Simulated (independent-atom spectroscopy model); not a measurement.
## X-ray reflectivity of CoSi₂ / SrTiO₃

Model calculation of the specular X-ray reflectivity by Parratt recursion with Névot-Croce roughness and Henke factors; no beam divergence or background; θ is the grazing angle of incidence, not 2θ. Photon energy 6930.3 eV; layers from the top.

```tsv
layer	density (g/cm³)	thickness (nm)	roughness of its top (nm)
CoSi₂	4.88	8.42	0.54
SrTiO₃	5.12	substrate	0.46
```

```tsv
θ (°)	log₁₀ R
0.1	-0.01
0.15	-0.01
0.2	-0.02
0.25	-0.02
0.3	-0.04
0.35	-0.11
0.4	-0.78
0.45	-1.26
0.5	-1.58
0.55	-1.81
0.6	-1.99
0.65	-2.15
0.7	-2.29
0.75	-2.42
0.8	-2.57
0.85	-2.71
0.9	-2.86
0.95	-3.00
1	-3.14
1.05	-3.26
1.1	-3.36
1.15	-3.44
1.2	-3.52
1.25	-3.59
1.3	-3.67
1.35	-3.76
1.4	-3.86
1.45	-3.97
1.5	-4.08
1.55	-4.19
1.6	-4.30
1.65	-4.39
1.7	-4.46
1.75	-4.52
1.8	-4.58
1.85	-4.64
1.9	-4.71
1.95	-4.79
2	-4.88
2.05	-4.98
2.1	-5.09
2.15	-5.20
2.2	-5.30
2.25	-5.39
2.3	-5.46
2.35	-5.51
2.4	-5.57
2.45	-5.62
2.5	-5.69
2.55	-5.77
2.6	-5.86
2.65	-5.96
2.7	-6.08
2.75	-6.19
2.8	-6.30
2.85	-6.39
2.9	-6.47
2.95	-6.52
3	-6.57
3.05	-6.63
```

The reflectivity stays below one half from 0.4° on. Away from its ends the grid shows no minima deeper than 0.02 in log₁₀ R, and log₁₀ R is -6.6 at 3.05°.
